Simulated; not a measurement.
Sensitivity of the gradients in Bi₂Te₂Pb₄S₅ to the input

Cell: an entry of the Crystallography Open Database (COD; perhaps a calculated or model structure).

Space group R-3m:H (No. 166); a = 4.2448, c = 71.4594 Å, γ = 120.00°.

| site | Wyckoff | site symmetry | x | y | z |
| --- | --- | --- | --- | --- | --- |
| Bi | 6c | 3m | 0.0000 | 0.0000 | 0.5463 |
| Te | 6c | 3m | 0.0000 | 0.0000 | 0.8546 |
| Pb5 | 6c | 3m | 0.0000 | 0.0000 | 0.9281 |
| Pb7 | 6c | 3m | 0.0000 | 0.0000 | 0.3094 |
| S9 | 6c | 3m | 0.0000 | 0.0000 | 0.2377 |
| S11 | 6c | 3m | 0.0000 | 0.0000 | 0.6188 |
| S13 | 3a | -3m | 0.0000 | 0.0000 | 0.0000 |

One atom of each set is listed; the run and its k-mesh use a cell of 13 atoms with edges of 23.95, 23.95, 23.95 Å.

Reference run. All values are calculated (DFT, PBE, plane waves and PAW, scalar-relativistic, 420 eV cutoff, Γ-centred 8×8×8 k-points, Fermi–Dirac smearing 0.02 eV), not measured.

(1) The input is changed as follows: `basis.xc_grid`: not typed → 4; `scf.occupations.width`: 0.02 → 0.3. What happens to V_zz (10²¹ V/m²) and η?

Results:

(1) 

| site | V_zz reference | η reference | V_zz changed | η changed |
| --- | --- | --- | --- | --- |
| Bi | -0.52 | 0.00 | -0.65 | 0.00 |
| Te | 1.25 | 0.00 | 1.59 | 0.00 |
| Pb5 | 0.46 | 0.00 | 0.030 | 0.00 |
| Pb7 | 0.34 | 0.00 | 0.044 | 0.00 |
| S9 | 0.30 | 0.00 | 0.23 | 0.00 |
| S11 | -0.20 | 0.00 | -0.23 | 0.00 |
| S13 | -0.24 | 0.00 | -0.27 | 0.00 |

The largest change of V_zz is on Pb5, from 0.46 to 0.030. In per cent, |V_zz| changes by +25 on Bi, +27 on Te (all sites that start above 0.5). SCF iterations: 7 and 10. In the changed run the smearing of 0.30 eV is wide against a gap of 0.4 eV, so its values aren't converged ones.

On the reference run: The values hang on the deposited positions: relaxing the atoms moves V_zz on Te from 1.25 to 1.58. Spin–orbit coupling is left out, which by the program's warning shifts gradients at and beside heavy atoms such as Bi and Pb by some per cent, and by up to a factor of two. With a gap of 0.4 eV on this mesh, small gradients can still move by 0.1 × 10²¹ V/m² or more as the k-mesh gets denser.

Timing: 3 timed runs behind this (inputs of 13 atoms) needed 5 to 15 min of wall time each, on one thread of Arm Neoverse N1. Launch command: `dft run input.yaml --threads 1 --pin off --max-ram 3072MiB --backend cpu --events-out ev --progress --plain --runs-dir out`. The hosts were shared, so the times are rough. The program was a development build.
